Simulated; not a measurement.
## From formation energies to a reaction energy: Al4Te

All numbers below come from an electronic-structure code, DFT PBE, scalar-relativistic, plane waves, PAW. Settings: cutoff 420 eV, Γ-centred meshes spaced at most about 0.3 Å⁻¹, and about 0.25 Å⁻¹ or finer for metals (2π included), Gaussian smearing. No spin polarisation.

The zero of energy is the elements' standard structures at the same level; no fitted shifts are applied.

Temperature and zero-point effects are left out. Weakly bound directions are ill-defined at this level, which has no dispersion term (Al2Te3 P2_1/c). Spin–orbit coupling, which can matter for Te, is left out. The reference form of Te is held partly by dispersion forces, which this level lacks.

A trial structure of Al4Te (reached from: Be4B type (P4/nmm); relaxed: space group P4/nmm (No. 129), a = 5.286 Å, c = 8.219 Å) has a formation energy of 0.271 eV/atom. At its composition the lowest mixture among the elements and 5 reference phases computed alike (others may be missing) consists of these:

| phase | source | ΔE_f (eV/atom) |
| --- | --- | --- |
| Al (solid) | element | 0.000 |
| Al2Te3 (P2_1/c) | Materials Project | -0.456 |

Q: Write the balanced decomposition and find its energy per atom, per formula unit and per mole of formula units.

A: Balancing Al and Te gives 3 Al4Te → 10 Al + Al2Te3. The left side holds 15 atoms, and the products take 10/15 (Al) and 5/15 (Al2Te3) of them. The mixture therefore lies at 10/15 × (0.000) + 5/15 × (-0.456) = -0.152 eV/atom. The reaction energy is -0.152 − (0.271) = -0.423 eV/atom. Times 5 atoms that is -2.115 eV per Al4Te, and times 96.485 it is -204 kJ per mole of Al4Te. Decomposition is downhill, so the trial structure is unstable against this mixture.
